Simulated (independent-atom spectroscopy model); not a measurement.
**X-ray reflectivity of In₂O₃ / Si**

Simulated: specular X-ray reflectivity by Parratt recursion with Névot-Croce roughness and Henke factors; no beam divergence or background; θ is the grazing angle of incidence, not 2θ. Photon energy 17479.3 eV; layers from the top.

```csv
layer,density (g/cm³),thickness (nm),roughness of its top (nm)
In₂O₃,6.89,6.25,0.51
Si,2.33,substrate,0.67
```

```tsv
θ (°)	log₁₀ R
0.1	-0.02
0.15	-0.40
0.2	-0.83
0.25	-1.38
0.3	-2.12
0.35	-3.17
0.4	-3.13
0.45	-2.92
0.5	-3.01
0.55	-3.29
0.6	-3.77
0.65	-4.41
0.7	-4.53
0.75	-4.37
0.8	-4.39
0.85	-4.59
0.9	-4.93
0.95	-5.37
1	-5.65
1.05	-5.66
1.1	-5.69
1.15	-5.85
1.2	-6.11
1.25	-6.44
1.3	-6.73
1.35	-6.90
1.4	-7.01
1.45	-7.18
1.5	-7.40
1.55	-7.68
1.6	-7.95
1.65	-8.19
1.7	-8.39
1.75	-8.59
1.8	-8.82
```

The reflectivity stays below one half from 0.15° on. Away from its ends the grid shows 2 minima deeper than 0.02 in log₁₀ R, and log₁₀ R is -8.8 at 1.8°.
